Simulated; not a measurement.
Relaxed Ti$_{2}$N (anti-rutile):

```xyz
12
Lattice="9.7223 0.0000 0.0000 4.8612 4.8612 0.0000 0.0000 0.0000 2.9796" Properties=species:S:1:pos:R:3 pbc="T T T"
Ti     3.8743     0.9869     1.4898
Ti     8.7354     0.9869     1.4898
Ti    10.7093     3.8743     1.4898
Ti     5.8481     3.8743     1.4898
Ti     1.4437     1.4437     0.0000
Ti     6.3048     1.4437     0.0000
Ti     3.4175     3.4175     0.0000
Ti     8.2787     3.4175     0.0000
N     12.1529     2.4306     1.4898
N      7.2918     2.4306     1.4898
N      0.0000     0.0000     0.0000
N      4.8612     0.0000     0.0000
```

The atoms are displaced by Q × the pattern below (from a DFPT mode at M = (0.5, 0.5, 0.0), largest move 1; Q in Å), at fixed cell. It is one choice among 2 degenerate patterns. (q is in reciprocal vectors of the primitive cell; the cell shown is doubled to hold the pattern.)

| atom | x | y | z |
|---|---|---|---|
| Ti1 | -0.967 | 0.253 | 0.000 |
| Ti2 | 0.967 | -0.253 | 0.000 |
| Ti3 | -0.967 | 0.253 | 0.000 |
| Ti4 | 0.967 | -0.253 | 0.000 |
| Ti5 | 0.157 | -0.947 | 0.000 |
| Ti6 | -0.157 | 0.947 | 0.000 |
| Ti7 | 0.157 | -0.947 | 0.000 |
| Ti8 | -0.157 | 0.947 | 0.000 |
| N9 | -0.876 | 0.262 | 0.000 |
| N10 | 0.876 | -0.262 | 0.000 |
| N11 | 0.106 | -0.842 | 0.000 |
| N12 | -0.106 | 0.842 | 0.000 |

The numbers are results of LDA (plane waves to 420 eV, PAW, scalar-relativistic), not measurements. k mesh 10×10×16 (Γ-centred), Fermi-Dirac smearing 0.05 eV. The energy includes the smearing's −TS. With partly filled bands, energies and forces of such displacements shift with the k mesh and the smearing. The PAW data are the program's earlier set. Ti2N is run without spin polarisation. Ti2N was relaxed with its symmetry unable to fall. The zero of ΔE is the undisplaced structure.

```tsv
Q (Å)	ΔE (meV/cell)
-0.100	391
-0.067	173
-0.033	43
0.000	0
0.033	43
0.067	173
0.100	391
```

### Question
Which DFPT wavenumber at M = (0.5, 0.5, 0.0) belongs to this mode?
A. 380 cm⁻¹
B. 569 cm⁻¹
C. 165 cm⁻¹
D. 226 cm⁻¹

### Answer
D, 226 cm⁻¹. The curvature of the scan gives 226 cm⁻¹

(For displaced atoms, the force is minus the slope of the energy, and its curvature is a force constant, which sets phonon frequencies.)
